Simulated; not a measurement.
Al$_{3}$GaAs$_{4}$ in space group P-4m2 (No. 115; Pearson symbol tP8) at seven volumes, plane-wave PAW r²SCAN, shape and atoms relaxed at each. One row is withheld.

| V (Å³/atom) | P (GPa) |
|---|---|
| 20.781 | 8.66 |
| 21.467 | ? |
| 22.152 | 2.44 |
| 22.837 | 0.00 |
| 23.522 | -2.08 |
| 24.207 | -3.86 |
| 24.892 | -5.36 |

### Question
Fit the shown pressures and predict the withheld one.

### Answer
Third-order Birch–Murnaghan: P = (3/2)B₀(x^(7/2) − x^(5/2))[1 + (3/4)(B′ − 4)(x − 1)] with x = (V₀/V)^(2/3). Least squares on the six rows gives V₀ = 22.837 Å³/atom, B₀ = 74.92 GPa, B′ = 4.30. At V = 21.467, x = 1.0421 and P = 5.30 GPa. The run itself gave 5.31 GPa.

The start of the workflow was typed in or built on a structure type; neither database checked (COD, Materials Project) lists it. Whether it is the stable phase at ambient conditions was not checked. Symmetry was held in the r²SCAN relaxation; its stability against distortions is not shown here.

Potentials: the earlier of the program's two PAW sets. The files were generated under PBE; for other functionals the program regenerates the frozen cores, and for LDA and PBEsol the local potential too.
